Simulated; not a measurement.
MnN:
```cif
data_MnN
_chemical_formula_sum 'Mn1 N1'
_space_group_name_H-M_alt 'P 1'
_space_group_IT_number 1
_cell_length_a 2.97147
_cell_length_b 2.97147
_cell_length_c 2.97147
_cell_angle_alpha 60.000
_cell_angle_beta 60.000
_cell_angle_gamma 60.000
loop_
_space_group_symop_operation_xyz
  'x, y, z'
loop_
_atom_site_label
_atom_site_type_symbol
_atom_site_fract_x
_atom_site_fract_y
_atom_site_fract_z
_atom_site_occupancy
Mn1 Mn 0.00000 0.00000 0.00000 1
N1 N 0.75000 0.75000 0.75000 1
```

This is the PBEsol-relaxed structure.

All from DFT-PBEsol with PAW potentials, unless another level is named. Estimate the electronic character.

metallic (no gap).

And the density of states at the Fermi level?

0.22 states/eV per atom (mean over ±0.08 eV).

And the formation energy from the elements (no fitted shifts)?

-0.41 eV/atom.

Space group F-43m (zinc blende). The workflow started from a Materials Project entry (that database holds measured and hypothetical structures alike); the Crystallography Open Database copy checked does not list it. Its standing as an ambient phase is unchecked. Symmetry was held in the PBEsol relaxation; its stability against distortions is not shown here. The run is not spin-polarised. The references are the lowest solids computed at this level, not always the standard phases (solids in place of the gases).

Potentials: the later of the program's two PAW sets.
